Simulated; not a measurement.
The relaxed structure here is a generated cell of Ti3Al: the first start was made by a random draw of sites in a space group, and the end was not matched to a known phase here, so it may be hypothetical. Known forms of Ti3Al include space group No. 194.

One stationary structure of Ti3Al. Space group I4₁md (No. 109). The numbers are results of PBEsol (plane waves to 420 eV, PAW, scalar-relativistic), not measurements.

Space group I4₁md (No. 109); a = 4.725 Å, b = 4.725 Å, c = 13.565 Å, α = 90.00°, β = 90.00°, γ = 90.00°

| atom | site | symmetry | x | y | z |
|---|---|---|---|---|---|
| Al | 4a | 2mm. | 0.0000 | 0.0000 | 0.7842 |
| Ti | 4a | 2mm. | 0.0000 | 0.0000 | 0.5954 |
| Ti | 4a | 2mm. | 0.0000 | 0.0000 | 0.9749 |
| Ti | 4a | 2mm. | 0.0000 | 0.0000 | 0.3861 |
(The calculation used a cell of 8 atoms; values per cell refer to that cell.)

```json
{
 "volume_per_atom": "18.93 Å³",
 "band_gap": "zero (metallic)",
 "Density of states at the Fermi level": "about 1.2 states/eV/atom (0.05 eV Fermi–Dirac broadening, 14×14×14 k-mesh)",
 "shortest_distances": "Ti–Ti 2.43 Å; Al–Ti 2.50 Å",
 "k-mesh": "14×14×14"
}
```

No spin polarisation in the result.

The run could not lose the symmetry of its start: the end is stationary, and may be a saddle point rather than a minimum.
